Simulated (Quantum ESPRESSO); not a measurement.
Field gradients of Ca(BH₄)₂ from a PBE PAW density (pw.x of a modified build of Quantum ESPRESSO, JTH datasets) with the all-electron reconstruction of Petrilli and co-workers, 30 Ha, k-mesh 3×3×5 through Γ:

```
CELL_PARAMETERS angstrom
      6.99263     0.00000     0.00000
      0.00000     6.99263     0.00000
      0.00000     0.00000     4.35050
ATOMIC_POSITIONS crystal
  Ca 0.50000 0.00000 0.24711
  Ca 0.00000 0.50000 0.75289
  B  0.20049 0.32016 0.25623
  B  0.32016 0.79951 0.74377
  B  0.79951 0.67984 0.25623
  B  0.67984 0.20049 0.74377
  H  0.37446 0.30242 0.24003
  H  0.30242 0.62554 0.75997
  H  0.62554 0.69758 0.24003
  H  0.69758 0.37446 0.75997
  H  0.13801 0.23830 0.48510
  H  0.23830 0.86199 0.51490
  H  0.86199 0.76170 0.48510
  H  0.76170 0.13801 0.51490
  H  0.17082 0.48840 0.25456
  H  0.48840 0.82918 0.74544
  H  0.82918 0.51160 0.25456
  H  0.51160 0.17082 0.74544
  H  0.12506 0.23763 0.03106
  H  0.23763 0.87494 0.96894
  H  0.87494 0.76237 0.03106
  H  0.76237 0.12506 0.96894
```
The cell was made here from a computed Materials Project entry: B3 and its equivalents moved by 0.04 Å along (0.08, 0.93, 0.37), space group kept. The parent is Ca(BH4)2 in P-4; whether this form has been observed was not checked. Stability against distortions was not tested.

Vzz is the sum of three terms, each taken along its main axis: the smooth valence density, the ions (nucleus and frozen core) with the augmentation charges of all other spheres, and the all-electron minus smooth density in the atom's own sphere. The split hangs on the datasets.  Cores are frozen. Against all-electron runs on small test molecules, this scheme's |Vzz| missed by −3 to +1 % on H. Ca had no test against all-electron runs.

```csv
site,smooth valence density,ions and other spheres,own sphere,Vzz (a.u.)
"Ca (atoms 1, 2)",0.046,-0.043,?,?
"H1 (atoms 7, 8, 9, 10)",-0.346,0.535,?,?
"H2 (atoms 11, 12, 13, 14)",-0.247,0.421,?,?
"H3 (atoms 15, 16, 17, 18)",-0.209,0.413,?,?
"H4 (atoms 19, 20, 21, 22)",-0.242,0.397,?,?
```

### Question
Fill in the missing entries.

### Answer

- Ca (atoms 1, 2), own sphere: 0.150
- Ca (atoms 1, 2), Vzz (a.u.): 0.153
- H1 (atoms 7, 8, 9, 10), own sphere: -0.001
- H1 (atoms 7, 8, 9, 10), Vzz (a.u.): 0.188
- H2 (atoms 11, 12, 13, 14), own sphere: -0.001
- H2 (atoms 11, 12, 13, 14), Vzz (a.u.): 0.173
- H3 (atoms 15, 16, 17, 18), own sphere: -0.001
- H3 (atoms 15, 16, 17, 18), Vzz (a.u.): 0.203
- H4 (atoms 19, 20, 21, 22), own sphere: -0.001
- H4 (atoms 19, 20, 21, 22), Vzz (a.u.): 0.154
